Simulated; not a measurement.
Os: collinear spin orders tried at one geometry (relaxed with PBE), each a single point on a coarse k-mesh and not all checked for lower states; arrows give the direction of each atom's spin.

A (↑ ↓):
```yaml
crystal:
  lattice:
    - [2.56082, 0.00000, 0.00000]
    - [0.00000, 4.43547, 0.00000]
    - [0.00000, 0.00000, 26.00000]
  atoms:
    - { symbol: Os, position: [0.00000, 0.00000, 0.50000] }
    - { symbol: Os, position: [0.50000, 0.50000, 0.50000] }
```

B (↑):
```yaml
crystal:
  lattice:
    - [2.56082, 0.00000, 0.00000]
    - [-1.28041, 2.21773, 0.00000]
    - [0.00000, 0.00000, 26.00000]
  atoms:
    - { symbol: Os, position: [0.00000, 0.00000, 0.50000] }
```

Order them by energy (lowest first) at the unnamed level the program at the PBE level (PAW).

B (0 meV/atom), A (41 meV/atom)

Space group P6/mmm (flat triangular-type). The layer was typed in or built on a layer type; whether it exists free-standing was not checked. It is flat by the symmetry kept. The PBE relaxation kept the symmetry of its start; its stability against distortions is not shown here. The runs shown start from the spins given; the last run of the workflow is ferromagnetic, chosen from 2 collinear starts compared on coarse meshes (ties went to the first, and starts can fall back to one state), not a proven ground state. Scalar-relativistic: spin–orbit coupling is off unless named, which matters more the heavier the elements.

Potentials: the later of the program's two PAW sets.
